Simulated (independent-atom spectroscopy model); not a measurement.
**Angle-resolved photoemission from 3.3 nm Al on MgO**

Model calculation of the angle-resolved photoelectron peak ratio of a uniform film on a substrate, with effective attenuation lengths from TPP-2M inelastic mean free paths (nominal band gaps) corrected for elastic scattering by the single-scattering albedo, Dirac-Hartree-Slater cross sections, magic-angle geometry in the dipole approximation. Angles are from the surface normal. Film Al (2.53 g/cm³) on MgO (3.58 g/cm³), photon energy 1253.6 eV, peaks Al 2s (film) and O 1s (substrate).

Attenuation lengths: 2.41 nm for the film peak in the film, 1.64 nm for the substrate peak in the film and 1.59 nm in the substrate.

The ratio is R = R∞·[1 − exp(−d/(L_f cos θ))]/exp(−d/(L_s cos θ)), with L_f and L_s the first two lengths and R∞ = 0.3839 the ratio of the bulk signals, which holds the third.

| emission angle (°) | film/substrate ratio |
| --- | --- |
| 0 | 2.15 |
| 10 | 2.23 |
| 20 | 2.52 |
| 30 | 3.13 |
| 40 | 4.44 |
| 45 | 5.68 |
| 50 | 7.78 |
| 55 | 11.7 |
